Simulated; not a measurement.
hypothetical Te (diamond)

```
Te
1.0
    0.00000     3.53029     3.53029
    3.53029     0.00000     3.53029
    3.53029     3.53029     0.00000
Te
2
Direct
  0.25000   0.25000   0.25000
  0.00000   0.00000   0.00000
```

The slice is a {100} plane (indices of the conventional cell) through the point (0.250, 0.250, 0.250) (fractional), spanned by u = [100] and v = [0 1 -1] in vectors of this cell: u (4.99 Å) and v (4.99 Å, at 90° to u). It covers one period; positions are fractions (u, v).

Calculation: PBEsol (plane waves to 420 eV, PAW, scalar-relativistic). k mesh 12×12×12. Inside the PAW spheres the values are not all-electron values, and peaks at nuclei hang on which shells count as valence. Spin-orbit coupling is left out, though Te is heavy. Te was placed on the diamond prototype; in this space group it isn't among the measured cells at hand, so it is a hypothetical phase, unless it forms under other conditions. Te was relaxed with its symmetry unable to fall.

Predict the map of the electron localisation function (ELF) on the slice.


```
|xx-#%@#=--=--=#@%#-x|
|x-*%@@*-------*@@%*-|
|*#%@@%+-::-::-+%@@%#|
|%%@@@#-:..:..:-#@@@%|
|@@@%#=:.......:=#%@@|
|##*+-:.       .:-+*#|
|==--:.         .:--=|
|---:..         ..:--|
|=--:..         ..:--|
|==--:.         .:--=|
|=--:..         ..:--|
|---:..         ..:--|
|==--:.         .:--=|
|##*+-:.       .:-+*#|
|@@@%#=:.......:=#%@@|
|%%@@@#-:..:..:-#@@@%|
|*#%@@%+-::-::-+%@@%#|
|x-*%@@*-------*@@%*-|
|xx-#%@#=--=--=#@%#-x|
|xxx*%@#=-===-=#@%*xx|
```
Scale: ten equal steps from 0.01 (start of ' ') to 0.60 (end of '@'), in the order ' .:-=+*#%@'. Values: electron localisation function (ELF). The map has 20 points along u (one character each, u = 0 at the left) and 20 along v (v = 0 in the bottom row). Points within 0.5 Å of a nucleus are blanked (x), as the pseudised field means little there.
